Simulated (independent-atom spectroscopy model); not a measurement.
Calculated: specular X-ray reflectivity by Parratt recursion with Névot-Croce roughness and Henke factors; no beam divergence or background; θ is the grazing angle of incidence, not 2θ. Photon energy 8047.8 eV (λ = 1.5406 Å).

Question: A film of WS₂ lies on MgO (density 3.58 g/cm³, roughness 0.44 nm). What thickness, density and surface roughness give this curve?

(θ (°), log₁₀ R): (0.070, -0.01), (0.090, -0.02), (0.110, -0.02), (0.130, -0.02), (0.150, -0.03), (0.170, -0.03), (0.190, -0.04), (0.210, -0.04), (0.230, -0.05), (0.250, -0.06), (0.270, -0.07), (0.290, -0.08), (0.310, -0.10), (0.330, -0.14), (0.350, -0.25), (0.370, -0.55), (0.390, -0.72), (0.410, -1.06), (0.430, -0.98), (0.450, -1.30), (0.470, -1.46), (0.490, -1.31), (0.510, -1.54), (0.530, -1.89), (0.550, -1.67), (0.570, -1.65), (0.590, -1.98), (0.610, -2.19), (0.630, -1.94), (0.650, -1.93), (0.670, -2.24), (0.690, -2.48), (0.710, -2.21), (0.730, -2.15), (0.750, -2.40), (0.770, -2.73), (0.790, -2.51), (0.810, -2.36), (0.830, -2.50), (0.850, -2.87)

Answer: The curve was made with thickness 45.3 nm, density 7.33 g/cm³ and roughness 0.2 nm. In a fit the fringe spacing fixes the thickness, the fringe contrast, and the critical angle where the film's is the higher one, the density, and the decay at high angle the roughness.
